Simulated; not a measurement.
BaSrI4 (R-3m) from a database structure, relaxed with r2SCAN, was run in a PAW code under altered settings. All numbers are computed, without spin polarisation but where a row says otherwise.

```yaml
crystal:
  lattice:
    - [2.89961, 1.67409, 9.42248]
    - [-2.89961, 1.67409, 9.42248]
    - [0.00000, -3.34819, 9.42248]
  atoms:
    - { symbol: Ba, position: [0.00000, 0.00000, 0.00000] }
    - { symbol: Sr, position: [0.50000, 0.50000, 0.50000] }
    - { symbol: I, position: [0.62215, 0.62215, 0.62215] }
    - { symbol: I, position: [0.87211, 0.87211, 0.87211] }
    - { symbol: I, position: [0.12789, 0.12789, 0.12789] }
    - { symbol: I, position: [0.37785, 0.37785, 0.37785] }
```

The base run's other keys:
```yaml
kpoints:
  mp_grid: { grid: [2, 2, 2] }
hamiltonian:
  xc: hse06
scf:
  occupations: { method: fixed }
  n_extra_bands: 5
```

It takes 14 iterations with 5407 plane waves at 420 eV and 4 k points, and leaves a mean stress of -0.11 GPa. The gap over this mesh is 4.262 eV. It ran on 4 threads of Intel(R) Xeon(R) Processor @ 2.50GHz (Skylake/Cascade Lake), on a shared host.

Outcomes, with energy and stress as changes against the base:

| setting | outcome | ΔF (meV/atom) | Δ mean stress (GPa) | gap on the mesh (eV) | iterations | wall time |
| --- | --- | --- | --- | --- | --- | --- |
| PBE hybrid, exx coeff 0.5, unscreened | converged | – | -0.3 | 6.615 | 20 | 2.2 min |
| scf.occupations: gaussian 0.2 | converged | 0.0 | 0.0 | 4.262 | 14 | 70 s |

A dash marks a value that wasn't obtained or can't be compared. Stress is positive in compression. The base took 2.4 min. The base's mesh is coarse for a hybrid, so its own values aren't converged.

- PBE hybrid, exx coeff 0.5, unscreened. That is 50 % exact exchange, at all ranges, against HSE06's 25 % screened at 0.208 1/Å. The mean stress moves by -0.3 GPa and the gap on the mesh by +2.354 eV (to 6.615). Totals of different functionals aren't comparable.

Within 1 meV an atom, 0.1 GPa and 0.005 eV of the base stay: scf.occupations: gaussian 0.2.

Spin-orbit coupling is left out, which matters wherever the heavy atoms make up the band edges.

The stress of a hybrid is loosely converged in these runs.

The meshes of the hybrids are coarse, so their gaps aren't converged to the digits shown.
